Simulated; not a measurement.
# Rb3RhF6 in 5 trial structures

Rb3RhF6 was placed in 5 structures, taken from a database of computed structures, borrowed from other compounds or built from prototypes, and relaxed with PBEsol and then r2SCAN+rVV10, symmetry kept. Energies are static, from a final single point; gaps are the least over its mesh and special points. Computed values for non-magnetic cells; some structures come from databases, others from prototypes and may be hypothetical.

```json
{"start": "K3RuF6 type (No. 139)", "ends in": "Fm-3m", "volume (Å³/atom)": "18.59", "energy, r2SCAN+rVV10 (meV/atom)": "17", "gap, r2SCAN+rVV10 (eV)": "2.89", "shaken (PBEsol)": "not tested"}
{"start": "Na3GdBr6 type (No. 146)", "ends in": "R-3", "volume (Å³/atom)": "18.27", "energy, r2SCAN+rVV10 (meV/atom)": "0", "gap, r2SCAN+rVV10 (eV)": "2.85", "shaken (PBEsol)": "not tested"}
{"start": "database cell Fm-3m (10 atoms)", "ends in": "Fm-3m", "volume (Å³/atom)": "18.59", "energy, r2SCAN+rVV10 (meV/atom)": "17", "gap, r2SCAN+rVV10 (eV)": "2.89", "shaken (PBEsol)": "not tested"}
{"start": "Li3ErBr6 type (No. 5)", "ends in": "P-31m", "volume (Å³/atom)": "25.54", "energy, r2SCAN+rVV10 (meV/atom)": "60", "gap, r2SCAN+rVV10 (eV)": "2.85", "shaken (PBEsol)": "not tested"}
{"start": "Cs3YF6 type (No. 139)", "ends in": "I4/mmm", "volume (Å³/atom)": "19.39", "energy, r2SCAN+rVV10 (meV/atom)": "87", "gap, r2SCAN+rVV10 (eV)": "2.34", "shaken (PBEsol)": "not tested"}
```
Energies count from the lowest cell; the last column tells what a randomly displaced small cell does when relaxed without symmetry, which tests only the distortions that fit it.

Of the symmetric cells the lowest is the one started from Na3GdBr6 type (No. 146), which ends in R-3 (No. 148), 17 meV an atom below the next (K3RuF6 type (No. 139)). Other structures, not tried here, could lie lower.

The start from database cell Fm-3m (10 atoms) relaxes into the same structure as K3RuF6 type (No. 139).

The cells in order of energy (the first three):
- Na3GdBr6 type (No. 146): R-3, 18.27 Å³ an atom. Around Rb lie 6 F at 2.80–2.96 Å; around Rb lie 6 F at 2.64 Å; around Rh lie 6 F at 1.98 Å; around F lie 1 Rh at 1.98 Å and 3 Rb at 2.64–2.96 Å.
- K3RuF6 type (No. 139): Fm-3m, 18.59 Å³ an atom. Rb has 12 F at 3.22 Å; Rb has 6 F at 2.56 Å; Rh has 6 F at 1.97 Å; F has 1 Rh at 1.97 Å and 5 Rb at 2.56–3.22 Å.
- Li3ErBr6 type (No. 5): P-31m, 25.54 Å³ an atom. Rb has 6 F at 2.77 Å; Rb has 6 F at 2.78–2.79 Å; Rh has 6 F at 2.00 Å; F has 1 Rh at 2.00 Å and 3 Rb at 2.77–2.79 Å; F has 1 Rh at 2.00 Å and 3 Rb at 2.77–2.78 Å.

The lowest symmetric cell:
```
Rb Rh F
1.0
     3.26962    1.88772    4.93260
    -3.26962    1.88772    4.93260
     0.00000   -3.77544    4.93260
Rb Rh F
3 1 6
Direct
  0.74621 0.74621 0.74621
  0.48948 0.48948 0.48948
  0.23275 0.23275 0.23275
  0.98948 0.98948 0.98948
  0.70019 0.85179 0.18743
  0.18743 0.70019 0.85179
  0.85179 0.18743 0.70019
  0.12717 0.79154 0.27877
  0.79154 0.27877 0.12717
  0.27877 0.12717 0.79154
```

Spin-orbit coupling is left out.

For some runs the program warns that the potential is rough where the density is thin, which bears on the empty states there.

Wall time of the runs with 10 atoms in the input: r2SCAN+rVV10 single point (5 runs), 12 to 33 s each; PBEsol relaxation (5 runs), 6.1 s to 3.8 min each; r2SCAN+rVV10 relaxation (5 runs), 26 to 69 s each. They ran on 4 threads of Arm Neoverse V1 or Arm Neoverse V2. Launch command: `dft run input.yaml --threads 4 --pin off --max-ram 4608MiB --backend cpu --events-out ev --progress --plain --runs-dir out`. The times give a sense of scale, and aren't a controlled comparison. The hosts were shared, so the times are rough. The program was a development build.
